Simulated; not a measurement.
Input file for the unnamed code:

Unnamed-code input:
```yaml
crystal:
  lattice:
    - [0.0, 2.7719127671, 2.7719127671]
    - [2.7719127671, 0.0, 2.7719127671]
    - [2.7719127671, 2.7719127671, 0.0]
  atoms:
    - { symbol: Ba, position: [0.0, 0.0, 0.0] }
    - { symbol: O, position: [0.5, 0.5, 0.5] }
kpoints:
  mp_grid: { grid: [6, 6, 6] }
hamiltonian:
  xc: hse06
  pseudopotentials: { kind: paw }
scf:
  n_extra_bands: 6
  occupations: { method: fixed }
output:
  eigenvalues: true
  eigenstates:
    e_range: [-9.0, 11.6]
    kpoints:
      - [0.0, 0.5, 0.5]  # VBM
      - [0.0, 0.5, 0.5]  # CBM
      - [0.0, 0.0, 0.0]  # GAMMA
      - [0.5, 0.0, 0.5]  # X
      - [0.5, 0.5, 0.5]  # L
      - [0.5, 0.25, 0.75]  # W
      - [0.375, 0.375, 0.75]  # K
      - [0.625, 0.25, 0.625]  # U
```

Output (shortened):

```
Pseudopotentials: kind: paw
Pseudopotential: Ba, paw, valence charge 10
Pseudopotential: O, paw, valence charge 6
Functional definition: HSE06
davidson cushion auto → on  (no smearing: the cushion is to keep the highest requested band from converging to the state above it …
Crystal: 2 atoms, lattice volume = 42.596 Å³
Basis set: ecut = 420 eV, 869 PW (Γ)
Bands: 14, of which v1, the nominal top of the filled ones, is band 8 counted from 1 (7 counted from 0)
Symmetry: 48 space group operations
Space group: Fm-3m (ITA 225), of the structure as read, at distance tolerance 3.5e-5 Å
k-points: 16 of 216
PAW frozen core: Ba, regenerated for the run's functional, and the local potential with it
PAW frozen core: O, regenerated for the run's functional, and the local potential with it
Initial wavefunctions: pseudopotential atomic-orbital guess
Eigensolver: davidson
Functional: x = pbe(κ = 0.804, μ = 0.2195149727645171), c = pbe(β = 0.06672455060314922), warm-up for x = pbe(κ = 0.804, μ = 0.2195149727645171) + 0.25 (exact …
SCF iter   1: F=—  HF=-6519.543205 eV  |F-HF|=—  |Δ(HF+E_count)|=         —  Δρ=1.04e-3  dr2=4.64e-4  ethr=1.77e-3  ⟨swp⟩=11.4  Hψ=1509  notcnv=0
preconditioner: auto → none
SCF iter   2: F=—  HF=-6519.543800 eV  |F-HF|=—  |Δ(HF+E_count)|=   5.94e-4  Δρ=1.24e-3  dr2=5.50e-4  ethr=2.90e-6  ⟨swp⟩=6.9  Hψ=1021  notcnv=0  defer=18
iter 3 solved again at ethr=9.68e-8 eV; its pass at ethr=2.90e-6 eV (dr2=1.55e-5 eV) is discarded
SCF iter   3: F=-6519.543790 eV  HF=-6519.543737 eV  |F-HF|=5.21e-5  |Δ(HF+E_count)|=   6.21e-5  Δρ=2.58e-4  dr2=1.81e-5  ethr=9.68e-8  ⟨swp⟩=5.9  Hψ=1435  notcnv=0  defer=11
SCF 1 stopped early in 3 iterations: F = -6519.543790 eV  dr2 = 1.81e-5
Crystal: 2 atoms, lattice volume = 42.596 Å³
Initial density: handed on by an earlier stage of this run
Initial wavefunctions: those handed on with the density
Functional: x = pbe(κ = 0.804, μ = 0.2195149727645171) + 0.25 (exact − pbe) at short range (hse, ω = 0.20786987370883472 Å⁻¹), c = pbe(β = 0.06672455060314922); HSE06 as pw.x's `hse` composes it (authors' and Libxc's form: `xc: wpbeh`)
Exchange kernel: α = 0.2500, screened, ω = 0.2079 Å⁻¹, Wigner–Seitz truncation, v(0) = 1046.5336 eV·Å³, q-mesh 6×6×6, nearest image of the exchange supercell L …
Frozen-core exchange: fock
SCF iter   1: F=—  HF=-6524.122669 eV  |F-HF|=—  |Δ(HF+E_count)|=         —  Δρ=8.31e-3  dr2=5.67e-2  ethr=1.13e-6  ⟨swp⟩=11.3  Hψ=1578  notcnv=0
preconditioner: auto → none
SCF iter   2: F=—  HF=-6524.115236 eV  |F-HF|=—  |Δ(HF+E_count)|=   7.43e-3  Δρ=1.05e-2  dr2=3.71e-2  ethr=1.13e-6  ⟨swp⟩=7.5  Hψ=1302  notcnv=0  defer=2
SCF iter   3: F=—  HF=-6524.107475 eV  |F-HF|=—  |Δ(HF+E_count)|=   7.76e-3  Δρ=2.11e-3  dr2=2.27e-3  ethr=1.13e-6  ⟨swp⟩=6.5  Hψ=1057  notcnv=0  defer=2
SCF iter   4: F=—  HF=-6524.112473 eV  |F-HF|=—  |Δ(HF+E_count)|=   5.00e-3  Δρ=9.19e-4  dr2=6.75e-4  ethr=1.13e-6  ⟨swp⟩=6.2  Hψ=959  notcnv=0  defer=5
SCF iter   5: F=—  HF=-6524.112312 eV  |F-HF|=—  |Δ(HF+E_count)|=   1.61e-4  Δρ=1.18e-4  dr2=9.71e-6  ethr=1.13e-6  ⟨swp⟩=4.1  Hψ=682  notcnv=0  defer=1
SCF iter   6: F=-6524.112348 eV  HF=-6524.112348 eV  |F-HF|=6.56e-7  |Δ(HF+E_count)|=   3.63e-5  Δρ=7.85e-5  dr2=1.80e-6  ethr=4.16e-8  ⟨swp⟩=6.2  Hψ=923  notcnv=0  defer=10
SCF 2 stopped early in 6 iterations: F = -6524.112348 eV  dr2 = 1.80e-6
hybrid outer 1: dexx = +5.858e-3 eV, tail = 1.33e-5 eV
Crystal: 2 atoms, lattice volume = 42.596 Å³
Exchange kernel: α = 0.2500, screened, ω = 0.2079 Å⁻¹, Wigner–Seitz truncation, v(0) = 1046.5336 eV·Å³, q-mesh 6×6×6, nearest image of the exchange supercell L …
Frozen-core exchange: fock
SCF iter   1: F=—  HF=-6524.112306 eV  |F-HF|=—  |Δ(HF+E_count)|=         —  Δρ=8.16e-5  dr2=2.56e-6  ethr=4.17e-7  ⟨swp⟩=5.8  Hψ=671  notcnv=0
preconditioner: auto → none
iter 2 solved again at ethr=1.36e-10 eV; its pass at ethr=1.56e-8 eV (dr2=2.17e-8 eV) is discarded
SCF iter   2: F=-6524.112306 eV  HF=-6524.112306 eV  |F-HF|=3.44e-10  |Δ(HF+E_count)|=   4.10e-7  Δρ=1.32e-5  dr2=3.98e-8  ethr=1.36e-10  ⟨swp⟩=5.2  Hψ=1519  notcnv=0  defer=2
SCF 3 converged in 2 iterations: F = -6524.112306 eV  dr2 = 3.98e-8
hybrid outer 2: dexx = +1.255e-7 eV, tail = 9.12e-8 eV, Δε = 1.77e-3 eV (about 2.11e-4 eV left of the loop's levels)
the search or the solves at the SCF's close seem to have found levels that the self-consistency loop had missed (the run counts 2) …
NSCF: frozen V_eff on 8 k-points
hybrid SCF converged: 2 outer / 8 inner (+3 warm-up), last move |dexx| = 1.25e-7 eV, tail = 9.12e-8 eV
Stability not checked (fock_operator)
Free energy (F): -6524.112306 eV
Frozen-core exchange: fock
Harris-Foulkes:  -6524.112306 eV  (|F-HF|=3.44e-10)
Internal energy: -6524.112306 eV  (E = F + TS)
E sigma→0 (E₀):  -6524.112306 eV
Fermi energy:    7.604985 eV
--- Per-component energies (eV) ---
  E_band       = -39.371291
  E_kinetic    = 345.925943
  E_local      = -563.493778  (includes V_loc(G=0)·N_el)
  E_nonlocal   = 103.449148
  E_hartree    = 201.896896
  E_xc         = -196.118953
  E_vxc        = -186.169513  (∫ρ·V_xc dr)
  E_exx        = -38.269555  (= α·E_x^exact, valence–valence)
  E_paw        = -5397.700449  (= ΣΔE_a)
  E_vpaw       = -66.339100  (= ΣTr[D̂ρ^β])
  E_aug_tail   = 0.002362  (compensation charges beyond the density's cutoff)
  E_ewald      = -979.629033
  E_core_change = -0.174887  (= ΣΔE_core)
  E_smearing   =  0.000000  (= −TS)
  E_closure    =  0.000000  (closes the sum)
  Σ components = -6524.112306   (vs F -6524.112306, Δ=0.00e0)
  [band-id]    e_kinetic+e_local+e_nonlocal+2·e_hartree+e_vxc+2·e_exx+e_vpaw+e_augmentation_tail = -39.370257   (vs E_band -39.371291, Δ=1.03e-3)
--- Band table (eV; the first three rows and the last of 16) ---
  k-point 0: bands = ["-19.7103", "-8.9065", "-3.1376", "-3.1376", "-3.1376", "7.1175", "7.1175", "7.1175", "12.5243", "13.7728", "13.7728", "13.7728", "16.1068", "16.1068"]
  k-point 1: bands = ["-19.6412", "-9.0796", "-3.2152", "-3.1660", "-3.1660", "6.6261", "6.8075", "6.8075", "13.3683", "13.7358", "14.2644", "14.2644", "16.7881", "16.7881"]
  k-point 2: bands = ["-19.4974", "-9.4305", "-3.3593", "-3.2213", "-3.2213", "5.8676", "6.2670", "6.2670", "13.5922", "15.5033", "15.5033", "15.8402", "18.2393", "18.2393"]
  k-point 15: bands = ["-19.3445", "-9.2453", "-4.5076", "-4.0289", "-3.3634", "6.4384", "7.3335", "7.4771", "12.2071", "15.1536", "15.8358", "18.7499", "19.1097", "19.5965"]
  band table: 14 of 14 bands, residual norms ≤ 1.0e-3 eV
```

Cost: around 2.8 core-minutes (rough) on shared cores.

The points marked VBM and CBM come from a semilocal run.

The cell was relaxed with r²SCAN under the symmetry of its start; phonons on a q-mesh show no instability. Spin–orbit coupling is left out wherever it is not named.

Potentials: the later of the program's two PAW sets.

The unnamed code is a plane-wave DFT program.
